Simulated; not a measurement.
Q: InTe (rock salt, Fm-3m) is relaxed with PBE in a plane-wave PAW code. What lattice parameters of the conventional cell result?

A: a = 6.286 Å.

Q: Is it a metal or does it have a gap at this level?

A: No gap at this level.

The workflow started from an entry of the Crystallography Open Database (COD). Its standing as an ambient phase is unchecked. The PBE relaxation kept the symmetry of its start; whether a distortion lowers the energy is not shown. With an odd number of electrons in the cell and no spin polarisation, the count alone makes it a metal. Spin–orbit coupling is left out wherever it is not named.

Potentials: the later of the program's two PAW sets.
